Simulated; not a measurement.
KNbO3:
```yaml
crystal:
  lattice:
    - [3.99265, 0.00000, 0.00000]
    - [0.00000, 3.99265, 0.00000]
    - [0.00000, 0.00000, 4.22304]
  atoms:
    - { symbol: Nb, position: [0.50000, 0.50000, 0.49096] }
    - { symbol: O, position: [0.50000, 0.50000, 0.05676] }
    - { symbol: K, position: [0.00000, 0.00000, 0.00860] }
    - { symbol: O, position: [0.50000, 0.00000, 0.54283] }
    - { symbol: O, position: [0.00000, 0.50000, 0.54283] }
```

Tensor components refer to the Cartesian frame of this cell.

### Question
Give the high-frequency dielectric tensor and the Born effective charge tensors of the independent atoms from DFPT, PBE (plane waves, PAW).

### Answer

ε∞:
```
5.83  0.00  0.00
0.00  5.83  0.00
0.00  0.00  4.36
```
Z* of atom 1 (Nb), rows: field, columns: displacement, in e:
```
8.89  0.00  0.00
0.00  8.89  0.00
0.00  0.00  5.81
```
Z* of atom 2 (O), rows: field, columns: displacement, in e:
```
-1.41   0.00   0.00
 0.00  -1.41   0.00
 0.00   0.00  -4.45
```
Z* of atom 3 (K), rows: field, columns: displacement, in e:
```
1.14  0.00  0.00
0.00  1.14  0.00
0.00  0.00  1.23
```
Z* of atom 4 (O), rows: field, columns: displacement, in e:
```
-1.73   0.00   0.00
 0.00  -6.89   0.00
 0.00   0.00  -1.30
```

Static charges for comparison (Bader): Nb1 +2.71, O2 -1.14, K3 +0.83, O4 -1.20 e. Born charges measure polarisation by displacement and can exceed these by far.

Space group P4mm. This is a known high-temperature phase of the composition, computed here at zero pressure and temperature. The PBE relaxation kept the symmetry of its start. At this level the phase is dynamically unstable (imaginary phonons). No spin polarisation was allowed. Spin–orbit coupling is left out wherever it is not named.

Potentials: the later of the program's two PAW sets.
